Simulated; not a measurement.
Bi2Te3 in space group R-3m (No. 166; Bi on 6c, Te on 6c, Te on 3a) under volume change, PBE+D3(BJ) in a plane-wave PAW code, shape and atoms relaxed at each volume.

```tsv
V (Å³/atom)	E − E(relaxed) (meV/atom)	P (GPa)	gap on the k-mesh (eV)
30.627	41.3	4.90	0.24
31.637	16.9	2.91	0.24
32.646	…	…	…
33.656	0.0	0.00	0.27
34.666	3.2	-0.97	0.31
35.675	11.4	-1.59	0.41
36.685	…	…	…
```

Problem. Complete the blanks.

Solution. 
- 32.646, E − E(relaxed) (meV/atom): 3.9
- 32.646, P (GPa): 1.29
- 32.646, gap on the k-mesh (eV): 0.25
- 36.685, E − E(relaxed) (meV/atom): 22.4
- 36.685, P (GPa): -1.84
- 36.685, gap on the k-mesh (eV): 0.55

Problem. What does a third-order Birch–Murnaghan fit give for V₀, B₀ and B′?

Solution. V₀ = 33.67 Å³/atom, B₀ = 34.4 GPa, B′ = 9.3.

The cell was relaxed with PBE+D3(BJ) under the symmetry of its start. Spin–orbit coupling is left out wherever it is not named.

Potentials: the earlier of the program's two PAW sets.
